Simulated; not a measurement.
The relaxed structure here is a generated cell of Pt: the first start was made by placing the elements on the sites of a structure type, and the end was not matched to a known phase here, so it may be hypothetical. Known forms of Pt include space group No. 225.

One stationary structure of Pt. Space group I4₁/amd (No. 141), AFLOW prototype A_tI4_141_a (A5, as in Sn). All values below come from PBE (plane waves to 420 eV, PAW, scalar-relativistic).

```xyz
2
Lattice="-2.5167 2.5167 1.3541 2.5167 -2.5167 1.3541 2.5167 2.5167 -1.3541" Properties=species:S:1:pos:R:3 pbc="T T T"
Pt     0.0000     2.5167     0.6770
Pt     0.0000     0.0000     0.0000
```

For Pt, the volume per atom is 17.15 Å³. The density is 18.89 g/cm³, the band gap comes out as zero (metallic) and the density of states at the Fermi level comes out as about 1.1 states/eV/atom (0.05 eV Fermi–Dirac broadening, 19×19×19 k-mesh). The shortest distances is Pt–Pt 2.61 Å and the k-mesh is 19×19×19.

No spin polarisation in the result.

The run could not lose the symmetry of its start: the end is stationary, and may be a saddle point rather than a minimum.

All atoms sit on sites fixed by symmetry, so only the cell could relax.
